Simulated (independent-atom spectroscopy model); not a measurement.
Calculated thin-foil intensities (RBEB ionisation, xraylib yields and rates) for an ideal detector. Only a fixed set of main lines is modelled (Kα, Kβ; from Sc Lℓ, Lη, Lα, Lβ1-4,6,15, Lγ1-3; from Gd Mα and Mβ, which are rough), and Siegbahn partners within 80 eV are merged at their weighted mean. Lines under 0.5 % are left out. Conditions: 200 keV beam, spectrum up to 20 keV.

Q: Which composition gives this spectrum?

| energy (keV) | relative intensity |
| --- | --- |
| 0.277 | 25.3 |
| 0.525 | 100.0 |
| 0.677 | 37.7 |
| 1.582 | 2.7 |
| 1.649 | 1.0 |
| 1.806 | 68.0 |
| 1.872 | 29.2 |
| 1.943 | 4.0 |
| 2.196 | 0.51 |
| 3.313 | 64.5 |
| 3.590 | 7.5 |
| 14.142 | 39.8 |
| 15.832 | 6.3 |
| 16.085 | 0.81 |

In this model the signal per atom, relative to the largest, is 0.372 for the peak at 0.277, 0.490 for the peak at 0.525, 0.555 for the peak at 0.677, 1.00 for the peak at 1.806, 0.948 for the peak at 3.313.

A. K₂Sr₃C₃O₅F
B. KSrCO₃F
C. K₂Sr₂CO₅F₂
D. K₂SrC₂O₄F

A: B. Assignments: 0.277 C Kα1,2, 0.525 O Kα1,2, 0.677 F Kα1,2, 1.582 Sr Lℓ, 1.649 Sr Lη, 1.806 Sr Lα1,2, 1.872 Sr Lβ1, 1.943 Sr Lβ3,4, 2.196 Sr Lγ2,3, 3.313 K Kα1,2, 3.590 K Kβ1,3, 14.142 Sr Kα1,2, 15.832 Sr Kβ1,3, 16.085 Sr Kβ2. Intensity over signal per atom gives C 25.3/0.372 ≈ 68, O 100.0/0.490 ≈ 200, F 37.7/0.555 ≈ 68, Sr 68.0/1.00 ≈ 68, K 64.5/0.948 ≈ 68, in the ratio 1 : 3 : 1 : 1 : 1.
